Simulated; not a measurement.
**Sn3Bi: a faulty run and its cure**

Someone meant to compute Sn3Bi with PBEsol, plane waves and PAW and wrote this input.

```yaml
crystal:
  lattice:
    - [0.0, 3.849017, 3.849017]
    - [3.849017, 0.0, 3.849017]
    - [3.849017, 3.849017, 0.0]
  atoms:
    - { symbol: Sn, position: [-0.0546897694, 0.0162288357, 0.0165754845] }
    - { symbol: Sn, position: [0.2763909116, 0.2013184202, 0.2858657912] }
    - { symbol: Sn, position: [0.8074103002, 0.7121661093, 0.7311739167] }
    - { symbol: Bi, position: [0.5033718086, 0.5032094571, 0.5409356615] }
basis:
  ecutwfc: 420
kpoints:
  mp_grid: { grid: [6, 6, 6] }
hamiltonian:
  xc: pbesol
scf:
  occupations: { method: gaussian, width: 0.1 }
output:
  forces: true
  stress: true
  eigenvalues: true
relax:
  adjacent_minimum: "off"
  f_tol: 0.005
  max_steps: 2
  cell: { stress_tol: 0.05 }
```

Command:

```bash
dft run input.yaml --threads 1 --pin off --max-ram 2560MiB --backend cpu --events-out ev --progress --plain --runs-dir out
```

Output, shortened (HF is the Harris–Foulkes energy, dr2 the density residual in eV):

```text
k-points: 112 of 216 (time reversal used)
PAW frozen core: Sn, regenerated for the run's functional, and the local potential with it (the file was generated under x = pbe(κ = 0.804, μ = 0.2195), c = pbe(β = 0.0667))
PAW frozen core: Bi, regenerated for the run's functional, and the local potential with it (the file was generated under x = pbe(κ = 0.804, μ = 0.2195), c = pbe(β = 0.0667))
Initial density: superposition of atomic densities, corrected by the library's trained network
SCF iter   1: HF=-30090.976292 eV  Δρ=2.79e-3  dr2=1.05e-2
SCF iter   2: HF=-30090.973412 eV  Δρ=1.35e-3  dr2=3.59e-3
SCF iter   3: HF=-30090.972431 eV  Δρ=3.39e-4  dr2=3.91e-4
SCF iter   4: HF=-30090.972314 eV  Δρ=8.98e-5  dr2=1.97e-5
   ...
SCF 1 converged in 7 iterations: F = -30090.972310 eV  dr2 = 7.69e-9
relax step   1: F+E_penalty+E_count = -30090.97230971 eV  Δ(F+E_penalty+E_count) = +0.000e0 eV  max|allowed force component| = 6.016e-1 eV/Å  Δτ_max = 0.0000 Å  P = -0.616 GPa  Ω = 114.046 Å³  (7 SCF iters, dr2 threshold 1.00e-7 eV, accepted)
Crystal: 4 atoms, lattice volume = 109.019 Å³
Basis set: ecut = 420 eV, 2103 PW (Γ), exchange–correlation on 80×80×80 points (8 copies of the dense FFT grid, shifted against one another)
Initial density: handed on by an earlier stage of this run
SCF iter   8: HF=-30091.231686 eV  Δρ=5.62e-7  dr2=5.96e-10
SCF iter   9: HF=-30091.231686 eV  Δρ=1.97e-7  dr2=5.35e-11
SCF iter  10: F=-30091.231686 eV  HF=-30091.231686 eV  Δρ=7.13e-8  dr2=6.50e-12
SCF 2 converged in 10 iterations: F = -30091.231686 eV  dr2 = 6.50e-12
relax step   2: F+E_penalty+E_count = -30091.23168599 eV  Δ(F+E_penalty+E_count) = -2.594e-1 eV  max|allowed force component| = 2.881e-1 eV/Å  Δτ_max = 0.1949 Å  P = +0.149 GPa  Ω = 109.019 Å³  energy of the carried Pulay correction = +9.911e-4 eV  (10 SCF iters, accepted)
Step failed. What follows is not a result of the run: it is the report of the last solve that finished, which converged after 10 SCF iterations.
Free energy (F): -30091.231686 eV
E sigma→0 (E₀):  -30091.227915 eV
Entropy (-TS):   -0.007543 eV (-1.886 meV/atom)
Fermi energy:    11.675254 eV
--- Forces (eV/Å), atoms counted from 1 ---
  atom   1  Sn    -0.28811137     0.16291324    -0.01201654
  atom   2  Sn     0.09741508    -0.05746129     0.05904185
  atom   3  Sn     0.22224891    -0.19262276    -0.17701693
  atom   4  Bi    -0.03155263     0.08717090     0.12999170
--- Stress (GPa, compression-positive) ---
        0.748557       0.154922      -0.142307
        0.154922      -0.158373      -0.197890
       -0.142307      -0.197890      -0.239858
  P = ⅓ Tr σ = 0.1168 GPa (1.168 kbar)
```

**Question.** Which fault does the input hold?
A. A charge on a gapped cell under fixed occupations
B. Two atoms' positions swapped
C. A relaxation cut at too few steps
D. An unconverged density accepted at the iteration limit
E. A total moment locked at a wrong value

**Answer.** C. Forces or stress still stood over their tolerances at the last step allowed. The cure is more steps.

Fix:

```diff
 relax:
-  max_steps: 2
+  max_steps: 100
```

The mended run converges, with a pressure of 0.00 GPa, a largest force of 0.001 eV/Å, no gap.

The mended run took 7.5 min on 1 thread of Intel(R) Xeon(R) Processor @ 2.50GHz (Skylake/Cascade Lake) (shared host), peak memory 0.64 GiB.